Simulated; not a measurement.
Problem. K$_{3}$AuO (anti-perovskite, space group No. 221) is relaxed with PBE in a plane-wave PAW code. What lattice parameters of the conventional cell result?

Solution. a = 5.315 Å.

Problem. Is it a metal or does it have a gap at this level?

Solution. A gap of 0.56 eV, indirect.

Space group Pm-3m (anti-perovskite). The workflow started from a Materials Project entry (that database holds measured and hypothetical structures alike); the Crystallography Open Database files this formula in space group No. 221, but the cells were not matched. Its standing as an ambient phase is unchecked. Symmetry was held in the PBE relaxation; whether a distortion lowers the energy is not shown. Scalar-relativistic: spin–orbit coupling is off unless named, which matters more the heavier the elements.

Potentials: the later of the program's two PAW sets.
